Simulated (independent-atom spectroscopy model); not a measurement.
**Ion backscattering of K₂ScCuCl₆**

Material: K₂ScCuCl₆, density 2.596 g/cm³ (from a DFT-relaxed cell). Simulated ion backscattering from a thin film (Rutherford cross sections with L'Ecuyer screening, mean atomic weights, no energy loss or resonances); ideal resolution, and atoms about as light as the ion give no peak.

Input settings:

```yaml
task: "rbs"
elements: ["K", "Sc", "Cu", "Cl"]
counts: [2, 1, 1, 6]
density: 2.596   # g/cm^3
ion: "Li"
ion_energy: 3.0   # MeV
scattering_angle: 150   # deg
```

Conditions: 3 MeV ⁷Li ions, scattering angle 150°.

```
energy (keV)  assignment  relative intensity  kinematic factor  cross section (b/sr)
        1418          Cl               100.0            0.4728                 0.400
        1524           K                42.2            0.5079                 0.506
        1667          Sc                26.1            0.5557                 0.627
        1983          Cu                50.8            0.6611                  1.22
```

**Question.** How do the shares of the listed intensity compare with the atomic fractions?

**Answer.** Cl: 45.7 % of the intensity, 60.0 % of the atoms; Cu: 23.2 % of the intensity, 10.0 % of the atoms; K: 19.2 % of the intensity, 20.0 % of the atoms; Sc: 11.9 % of the intensity, 10.0 % of the atoms. The Rutherford cross section grows roughly as Z².
